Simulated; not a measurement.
Question: ZrGeTe in space group P4/nmm (No. 129; Ge on 2a, Te on 2c, Zr on 2c) is relaxed with the unnamed program at the PBE level (PAW). What lattice parameters of the conventional cell result?

Answer: a = 3.887 Å, c = 8.752 Å.

Question: Give the free coordinates with the occupied sites.

Answer: In one choice of origin and axes:

```json
[
 {"atom": "Ge", "site": "2a", "symmetry": "-4m2", "x": "0.0000", "y": "0.0000", "z": "0.0000"},
 {"atom": "Te", "site": "2c", "symmetry": "4mm", "x": "0.5000", "y": "0.0000", "z": "0.3764"},
 {"atom": "Zr", "site": "2c", "symmetry": "4mm", "x": "0.0000", "y": "0.5000", "z": "0.2456"}
]
```

Question: Is it a metal or does it have a gap at this level?

Answer: No gap at this level.

The workflow started from an entry of the Crystallography Open Database (COD). Its standing as an ambient phase is unchecked. The cell was relaxed with PBE under the symmetry of its start; whether a distortion lowers the energy is not shown. The run is not spin-polarised. Scalar-relativistic: spin–orbit coupling is off unless named, which matters more the heavier the elements.

Potentials: the later of the program's two PAW sets.
